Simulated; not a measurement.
CsCl:
```cif
data_ClCs
_chemical_formula_sum 'Cs1 Cl1'
_space_group_name_H-M_alt 'P 1'
_space_group_IT_number 1
_cell_length_a 4.06859
_cell_length_b 4.06859
_cell_length_c 4.06859
_cell_angle_alpha 90.000
_cell_angle_beta 90.000
_cell_angle_gamma 90.000
loop_
_space_group_symop_operation_xyz
  'x, y, z'
loop_
_atom_site_label
_atom_site_type_symbol
_atom_site_fract_x
_atom_site_fract_y
_atom_site_fract_z
_atom_site_occupancy
Cs1 Cs 0.00000 0.00000 0.00000 1
Cl1 Cl 0.50000 0.50000 0.50000 1
```

Relaxed with PBEsol. Independent-particle spectrum: no excitons, no local fields, no scissors shift; 0.1 eV broadening; ε₁ of the summed bands alone.

Tabulate the dielectric function from plane-wave PAW PBEsol.



```
E (eV)  ε₁ xx  ε₂ xx
------  -----  -----
0.0      3.21   0.00
0.4      3.22   0.00
0.8      3.23   0.00
1.2      3.25   0.00
1.6      3.29   0.00
2.0      3.33   0.00
2.4      3.38   0.00
2.8      3.46   0.00
3.2      3.54   0.00
3.6      3.66   0.00
4.0      3.81   0.00
4.4      4.01   0.00
4.8      4.30   0.00
5.2      4.88   0.06
5.6      5.24   0.59
6.0      5.94   0.98
6.4      6.60   2.57
6.8      5.46   3.92
7.2      4.21   5.49
7.6      1.51   3.78
8.0      2.49   2.45
8.4      4.36   3.30
8.8      2.50   5.16
9.2     -0.47   4.09
9.6      0.30   2.12
10.0     0.83   1.73
10.4     1.49   1.19
10.8     2.22   1.04
11.2     3.28   1.73
11.6     3.81   3.09
12.0     1.73   4.90
```

From ε at 6.7 eV (xx: 5.64 + 3.84i), find n, k, the normal reflectivity and the absorption coefficient.

n = 2.50, k = 0.769, R = 22 %, α = 2kE/ħc = 520000 cm⁻¹.

With all bands, ε∞ without local fields is 3.27. DFPT, with local fields, gives 2.98.

Space group Pm-3m (CsCl type). The PBEsol relaxation kept the symmetry of its start. Scalar-relativistic: spin–orbit coupling is off unless named, which matters more the heavier the elements.

Potentials: the earlier of the program's two PAW sets. The files were generated under PBE; for other functionals the program regenerates the frozen cores, and for LDA and PBEsol the local potential too.
